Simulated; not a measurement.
NbN (rock salt)

```xyz
2
Lattice="0.0000 2.1901 2.1901 2.1901 0.0000 2.1901 2.1901 2.1901 0.0000" Properties=species:S:1:pos:R:3 pbc="T T T"
N      0.0000     0.0000     0.0000
Nb     2.1901     2.1901     2.1901
```

Scan: atom 2 (Nb, nearest neighbour N at 2.190 Å; its periodic images, 3.1 Å or more away, move with it) is displaced along Cartesian [111], direction (0.577, 0.577, 0.577) in Cartesian axes, by s. The other atoms stay.

Calculation: PBEsol (plane waves to 420 eV, PAW, scalar-relativistic). k mesh 15×15×15 (Γ-centred), Fermi-Dirac smearing 0.05 eV. With partly filled bands, energies and forces of such displacements shift with the k mesh and the smearing. F∥ is the force on the atom along that direction. NbN is run without spin polarisation. NbN was relaxed with its symmetry unable to fall. This is a high-temperature form of NbN.

| s (Å) | F∥ (eV/Å) |
|---|---|
| -0.440 | 3.972 |
| -0.352 | 3.090 |
| -0.264 | 2.471 |
| -0.176 | 1.550 |
| -0.088 | 0.688 |
| 0.000 | 0.000 |
| 0.088 | -0.688 |
| 0.176 | -1.550 |
| 0.264 | -2.471 |
| 0.352 | -3.090 |
| 0.440 | -3.972 |

### Question
What is the force constant k = d²E/ds² of this move at s = 0?

### Answer
7.48 eV/Å². The forces along the line at the two nearest points give (0.688 − (-0.688)) / (2·0.088) = 7.82 eV/Å²; the next pair corrects for the finite step.

### Question
With two atoms in the cell this is the zone-centre optical mode. What wavenumber follows?

### Answer
409 cm⁻¹. Reduced mass μ = 12.17 u; ν̃ = 521.5·√(k/μ) with k = 7.48 eV/Å².

(A displaced cell: forces are minus the slopes of the energy, force constants its curvatures, and phonons follow from these.)
